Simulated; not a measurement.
With DFT-PBE with PAW potentials, SnSe in the orthorhombic phase (Cmcm; Sn on 4c, Se on 4c) relaxes to a = 3.971 Å, b = 11.823 Å, c = 6.151 Å. Its formation energy from the elements is -0.37 eV/atom, with no fitted shifts.

It is gapped at this level: 0.82 eV (indirect). The electron mass is 0.34, 0.37, 1.5 mₑ (principal values). The hole mass is 0.44, 0.62, 1.6 mₑ (principal values).

This is a known high-temperature phase of the composition, computed here at zero pressure and temperature. The PBE relaxation kept the symmetry of its start; whether a distortion lowers the energy is not shown. A crystal of weakly bound layers computed without a dispersion correction: the cell and the soft elastic constants depend strongly on that. The references are the lowest solids computed at this level, not always the standard phases. Spin–orbit coupling is left out wherever it is not named.

Potentials: the later of the program's two PAW sets.
